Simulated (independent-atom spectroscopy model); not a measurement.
Model calculation of the specular X-ray reflectivity by Parratt recursion with Névot-Croce roughness and Henke factors; no beam divergence or background; θ is the grazing angle of incidence, not 2θ. Photon energy 17479.3 eV (λ = 0.7093 Å).

Task: A film of MoSe₂ lies on GaAs (density 5.32 g/cm³, roughness 0.19 nm). What thickness, density and surface roughness give this curve?

```
θ (°)  log₁₀ R
 0.07    -0.02
 0.09    -0.03
 0.11    -0.05
 0.13    -0.08
 0.15    -0.28
 0.17    -0.93
 0.19    -1.36
 0.21    -1.54
 0.23    -1.81
 0.25    -2.13
 0.27    -2.30
 0.29    -2.39
 0.31    -2.55
 0.33    -2.81
 0.35    -3.03
 0.37    -3.10
 0.39    -3.16
 0.41    -3.32
 0.43    -3.59
 0.45    -3.78
 0.47    -3.80
 0.49    -3.83
 0.51    -4.00
 0.53    -4.30
 0.55    -4.52
 0.57    -4.49
 0.59    -4.47
 0.61    -4.63
 0.63    -4.99
 0.65    -5.32
 0.67    -5.19
 0.69    -5.09
 0.71    -5.23
 0.73    -5.65
 0.75    -6.28
 0.77    -5.94
 0.79    -5.70
 0.81    -5.79
 0.83    -6.22
 0.85    -7.60
```

Result: The curve was made with thickness 19.3 nm, density 5.95 g/cm³ and roughness 0.88 nm. In a fit the fringe spacing fixes the thickness, the fringe contrast, and the critical angle where the film's is the higher one, the density, and the decay at high angle the roughness. Three successive clear minima on this grid, from 0.55° to 0.75°, give λ/(2Δsin θ) ≈ 20 nm without a refraction correction.
